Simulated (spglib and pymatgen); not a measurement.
ZrSeS in P3m1

```cif
data_SSeZr
_chemical_formula_sum 'Zr1 Se1 S1'
_space_group_name_H-M_alt 'P3m1'
_space_group_IT_number 156
_space_group_name_Hall 'P 3 -2"'
_cell_length_a 3.75002
_cell_length_b 3.75002
_cell_length_c 6.23482
_cell_angle_alpha 90.000
_cell_angle_beta 90.000
_cell_angle_gamma 120.000
loop_
_atom_site_label
_atom_site_type_symbol
_atom_site_symmetry_multiplicity
_atom_site_Wyckoff_symbol
_atom_site_fract_x
_atom_site_fract_y
_atom_site_fract_z
_atom_site_occupancy
Zr1 Zr 1 a 0.00000 0.00000 0.01251 1
Se1 Se 1 c 0.66667 0.33333 0.75338 1
S1 S 1 b 0.33333 0.66667 0.23411 1
```

**Question.** Describe the stacking of atomic layers parallel to (110) and the surface mesh of an ideal cut.

**Answer.** Surface mesh 6.235 Å × 6.495 Å, angle 90.0°, area 40.50 Å². The stacking repeats (up to a lateral shift) every 1.875 Å. Layers (atoms within 0.1 Å grouped), per mesh:

```
layer  height (Å)    atoms  gap to next (Å)
-----  ----------  -------  ---------------
1            0.00  S Se Zr             1.88
```

Structure: Materials Project mp-1215215, relaxed with DFT. (spglib and pymatgen; tolerance 0.01 Å.)
